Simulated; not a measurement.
TiS$_{2}$ (CdI2 type)

```xyz
6
Lattice="6.7210 0.0000 0.0000 -1.6802 2.9103 0.0000 0.0000 0.0000 5.5229" Properties=species:S:1:pos:R:3 pbc="T T T"
Ti     0.0000     0.0000     0.0000
Ti     3.3605     0.0000     0.0000
S      0.0000     1.9402     1.4280
S      3.3605     1.9402     1.4280
S      1.6802     0.9701     4.0949
S      5.0407     0.9701     4.0949
```

In this cell atom 4 (S, nearest neighbour Ti at 2.409 Å; its periodic images, 3.4 Å or more away, move with it) is moved by s along Cartesian [110], unit vector (0.707, 0.707, 0.000); all other atoms and the cell stay fixed.

Calculation: PBE-D3(BJ) (plane waves to 420 eV, PAW, scalar-relativistic). k mesh 13×13×7 (Γ-centred), Fermi-Dirac smearing 0.05 eV. E stands for the smeared free energy. With partly filled bands, energies and forces of such displacements shift with the k mesh and the smearing. At this level the bands of TiS2 touch or barely overlap. The PAW data are the program's earlier set. TiS2 is run without spin polarisation. TiS2 was relaxed with its symmetry unable to fall. The zero of ΔE is the undisplaced structure. The last digit holds for this mesh only.

```csv
s (Å),ΔE (meV/cell)
-0.240,190.3
-0.192,123.7
-0.144,70.7
-0.096,32.0
-0.048,8.2
0.000,0.0
0.048,8.4
0.096,34.2
0.144,78.5
0.192,withheld
0.240,226.9
```

### Question
Fit a polynomial form (powers 2, 3, 4) to the given rows and predict ΔE at s = 0.192.

### Answer
Least squares on the 10 given rows: ΔE = (3586)·s² + (1322)·s³ + (623.1)·s⁴, in meV/cell with s in Å; root-mean-square residual 0.05 meV/cell. At 0.192 the fit gives 142.4 meV/cell; the calculation gives 142.3 meV/cell, so the interpolation is off by 0.1 (+0.1 %). The quadratic term alone would give 132.2 meV/cell.

(A displaced cell: forces are minus the slopes of the energy, force constants its curvatures, and phonons follow from these.)
